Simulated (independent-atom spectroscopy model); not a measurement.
X-ray reflectivity of Be / V / Si

Simulated: specular X-ray reflectivity by Parratt recursion with Névot-Croce roughness and Henke factors; no beam divergence or background; θ is the grazing angle of incidence, not 2θ. Photon energy 6930.3 eV; layers from the top.

```csv
layer,density (g/cm³),thickness (nm),roughness of its top (nm)
Be,1.83,18,0.52
V,5.83,3.62,0.97
Si,2.33,substrate,0.74
```

| θ (°) | log₁₀ R |
| --- | --- |
| 0.1 | 0.00 |
| 0.15 | 0.00 |
| 0.2 | -0.01 |
| 0.25 | -0.08 |
| 0.3 | -0.99 |
| 0.35 | -0.89 |
| 0.4 | -0.93 |
| 0.45 | -1.24 |
| 0.5 | -1.71 |
| 0.55 | -1.77 |
| 0.6 | -1.67 |
| 0.65 | -1.77 |
| 0.7 | -2.10 |
| 0.75 | -2.52 |
| 0.8 | -2.52 |
| 0.85 | -2.43 |
| 0.9 | -2.56 |
| 0.95 | -2.95 |
| 1 | -3.53 |
| 1.05 | -3.45 |
| 1.1 | -3.29 |
| 1.15 | -3.45 |
| 1.2 | -3.99 |
| 1.25 | -5.75 |
| 1.3 | -4.50 |
| 1.35 | -4.28 |
| 1.4 | -4.57 |
| 1.45 | -5.23 |
| 1.5 | -4.91 |
| 1.55 | -4.69 |
| 1.6 | -4.93 |
| 1.65 | -6.05 |
| 1.7 | -5.41 |
| 1.75 | -4.88 |
| 1.8 | -4.87 |
| 1.85 | -5.25 |
| 1.9 | -6.86 |
| 1.95 | -5.67 |
| 2 | -5.23 |
| 2.05 | -5.26 |
| 2.1 | -5.70 |
| 2.15 | -7.56 |
| 2.2 | -6.09 |
| 2.25 | -5.71 |
| 2.3 | -5.80 |
| 2.35 | -6.29 |
| 2.4 | -7.25 |
| 2.45 | -6.46 |
| 2.5 | -6.22 |
| 2.55 | -6.38 |

The reflectivity stays below one half from 0.3° on. Away from its ends the grid shows 10 minima deeper than 0.02 in log₁₀ R, and log₁₀ R is -6.4 at 2.55°.
